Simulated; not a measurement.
GaS:
```xyz
8
Lattice="3.5800 0.0000 0.0000 -1.7900 3.1004 0.0000 0.0000 0.0000 15.5908" Properties=species:S:1:pos:R:3 pbc="T T T"
Ga     0.0000     2.0669     2.6795
Ga     1.7900     1.0335    10.4750
Ga     0.0000     2.0669     5.1159
Ga     1.7900     1.0335    12.9113
S      0.0000     2.0669     9.4075
S      1.7900     1.0335     1.6121
S      0.0000     2.0669    13.9788
S      1.7900     1.0335     6.1834
```

Relaxed with r²SCAN+D4. Special points in fractions of this cell's reciprocal vectors: Γ (0.000, 0.000, 0.000); M (0.500, 0.000, 0.000); K (0.333, 0.333, 0.000); A (0.000, 0.000, 0.500); L (0.500, 0.000, 0.500); H (0.333, 0.333, 0.500).

Q: List the band energies nearest the valence-band maximum at these points for plane-wave PAW r²SCAN+D4.

A: In eV from the valence-band maximum; about four levels below and three above (degenerate sets whole), none deeper than 8.9 eV; points with the same levels are listed once.

```tsv
k	below	above
Γ	-1.51 -1.51 -1.35 0.00	2.27 2.84 3.39
M	-2.73 -2.43 -2.20 -1.73	1.92 2.20 2.35
K	-2.41 -2.41 -2.07 -2.07	2.08 2.56 3.78 3.78
A	-1.54 -1.54 -1.54 -1.54 -0.65 -0.65	2.62 2.62 3.48 3.48
L	-2.62 -2.62 -1.97 -1.97	2.12 2.12 2.51 2.51
H	-2.57 -2.57 -1.96 -1.96	2.29 2.29 3.67 3.67
```

Space group P6_3/mmc. The r²SCAN+D4 relaxation kept the symmetry of its start; phonons on a q-mesh show no instability. Spin–orbit coupling is left out wherever it is not named.

Potentials: the later of the program's two PAW sets.
